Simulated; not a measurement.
W2N (P4/mmm), relaxed with PBEsol (plane waves, PAW): a = 2.958 Å, b = 2.958 Å, c = 4.151 Å, α = 90.00°, β = 90.00°, γ = 90.00°.

| Quantity | Result |
|---|---|
| ΔH_f (eV/atom) | -0.14 |
| B₀ by P(V) fit (GPa) | 367 |

### Question
The same phase is relaxed and computed with PBE in the same code. What are the cell and these values now?

### Answer
a = 2.9845 Å, b = 2.9845 Å, c = 4.1872 Å, α = 90.00°, β = 90.00°, γ = 90.00°.

* **ΔH_f (eV/atom)**: 0.01
* **B₀ by P(V) fit (GPa)**: 340

Constructed cells (a structure type filled with these elements, in neither database checked): W2N, P4/mmm (W on 1a, W on 1d, N on 1c). All cells were relaxed under the symmetry of their starts (and spin orders); stability against distortions was not tested throughout. Rows with no word on spin ran without spin polarisation. Scalar-relativistic: spin–orbit coupling is off unless named, which matters more the heavier the elements.

Potentials: the earlier of the program's two PAW sets. The files were generated under PBE; for other functionals the program regenerates the frozen cores, and for LDA and PBEsol the local potential too.

The program is a plane-wave DFT code.

Formation energies count from the lowest solids of the elements computed at the same level, not from gases.
